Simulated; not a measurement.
GeP₃:
```yaml
crystal:
  lattice:
    - [3.49856, 2.01989, 3.15845]
    - [-3.49856, 2.01989, 3.15845]
    - [0.00000, -4.03979, 3.15845]
  atoms:
    - { symbol: Ge, position: [0.26285, 0.26285, 0.26285] }
    - { symbol: Ge, position: [0.73715, 0.73715, 0.73715] }
    - { symbol: P, position: [0.78236, 0.25893, 0.78236] }
    - { symbol: P, position: [0.78236, 0.78236, 0.25893] }
    - { symbol: P, position: [0.25893, 0.78236, 0.78236] }
    - { symbol: P, position: [0.21764, 0.74107, 0.21764] }
    - { symbol: P, position: [0.74107, 0.21764, 0.21764] }
    - { symbol: P, position: [0.21764, 0.21764, 0.74107] }
```

Relaxed with LDA. Special points in fractions of this cell's reciprocal vectors: Γ (0.000, 0.000, 0.000); T (0.500, 0.500, 0.500); H2 (0.561, 0.439, 0.500); H0 (0.500, -0.439, 0.439); L (0.500, 0.000, 0.000); S0 (0.470, -0.470, 0.000); S2 (0.530, 0.000, 0.470); F (0.500, 0.000, 0.500).

Task: List the band energies nearest the Fermi level at these points for LDA in a plane-wave PAW code.

Result: In eV from the Fermi level; about four levels below and three above (degenerate sets whole), none deeper than 8.9 eV; points with the same levels are listed once.

```csv
k,below,above
Γ,-2.23 -2.06 -1.59 -1.59,1.15 1.15 1.17
T,-1.10 -1.10 -0.14 -0.14,0.65 0.71 0.73 0.73
H2,-1.53 -1.24 -0.48 -0.27,0.63 0.73 0.85
L,-2.85 -2.08 -1.36 -1.21,0.86 1.92 2.00
S0,-2.06 -1.75 -1.40 -1.37,0.01 0.39 1.30
F,-1.63 -1.49 -1.40 -0.10,0.31 1.32 1.81
```

Space group R-3m. The workflow started from an entry of the Crystallography Open Database (COD). Its standing as an ambient phase is unchecked. The cell was relaxed with LDA under the symmetry of its start; its stability against distortions is not shown here. A crystal of weakly bound layers computed without a dispersion correction: the cell and the soft elastic constants depend strongly on that. Spin–orbit coupling is left out wherever it is not named.

Potentials: the later of the program's two PAW sets.
